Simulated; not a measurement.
A generated cell, not matched to a known phase here, of CdPd: P6₃/mmc (No. 194), hP4; a = 4.590 Å, b = 4.590 Å, c = 5.315 Å, α = 90.00°, β = 90.00°, γ = 120.00°; Cd 2d (0.667, 0.333, 0.250); Pd 2c (0.333, 0.667, 0.250). The numbers are results of r2SCAN (plane waves to 500 eV, PAW, scalar-relativistic), not measurements. Element references, the lowest calculated here: Cd (P6₃/mmc), Pd (Fm-3m).

Total energies (eV/atom, σ → 0; comparable only within this code, potentials and settings):

```json
[
 {"phase": "CdPd (P6₃/mmc)", "E (eV/atom)": "-7626.859"},
 {"phase": "Cd (P6₃/mmc)", "E (eV/atom)": "-8268.250"},
 {"phase": "Pd (Fm-3m)", "E (eV/atom)": "-6985.752"}
]
```

What is the formation energy of this P6₃/mmc form of CdPd from the elements?

E_f = -7626.859 − [1 × (-8268.250) + 1 × (-6985.752)] / 2 = 0.14 eV/atom (0.3 eV per formula unit).

A lower structure of this composition may exist.

Static energies, no anion corrections, no zero-point energy. Values are rounded to 0.01 eV/atom. Not shown to be the ambient phase of their composition (a lower form may be missing, and a cell relaxed within its start's symmetry can be a saddle point): CdPd (P6₃/mmc). The compounds carry no spin polarisation.
